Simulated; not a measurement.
**How the vibrations of VPt change with volume**

Level of theory: DFT PBEsol, scalar-relativistic, plane waves, PAW. Settings: 420 eV plane-wave cutoff, Γ-centred 16×16×12 mesh, Fermi-Dirac smearing of 0.15 eV. No spin polarisation. Phonons by linear response, acoustic sum rule imposed.

Relaxed structure:
```cif
data_structure
_symmetry_space_group_name_H-M 'P 1'
_symmetry_Int_Tables_number 1
_cell_length_a 2.6740
_cell_length_b 2.6740
_cell_length_c 3.8608
_cell_angle_alpha 90.000
_cell_angle_beta 90.000
_cell_angle_gamma 90.000
_cell_volume 27.61
loop_
_atom_site_label
_atom_site_type_symbol
_atom_site_fract_x
_atom_site_fract_y
_atom_site_fract_z
_atom_site_occupancy
V1 V 0.50000 0.50000 0.50000 1
Pt1 Pt 0.00000 0.00000 0.00000 1
```

In a metal, frequencies depend on the k mesh and the smearing, soft modes most. Spin–orbit coupling is left out, which can shift energies with elements as heavy as these.

Cells at 0.98 and 1.02 times the equilibrium volume were relaxed in shape and atoms as far as symmetry leaves them free; γ = −d ln ν / d ln V, modes matched by rank.

Question: Give the optical frequencies at Γ (cm⁻¹) at the three volumes and the mode Grüneisen parameters.

Answer:
```tsv
0.98 V	V	1.02 V	γ	degeneracy
183	175	166	2.43	2
243	230	216	2.94	1
```

Question: What pressures hold the two strained cells, and what bulk modulus follows?

Answer: 5.62 GPa at 0.98 V and -5.01 GPa at 1.02 V, so B = −dP/d ln V ≈ 266 GPa.

Wall times, where recorded: PBEsol fixed-volume relaxation (2 runs, 2 atoms), 30 to 32 s each; PBEsol cell relaxation (2 atoms), 65 s; PBEsol phonon run (3 runs), 99 s to 3.6 min each. They ran on one thread of Arm Neoverse N1 or Arm Neoverse V2. Each time covers all that its run computed. The hosts were shared, and the program was a development build.
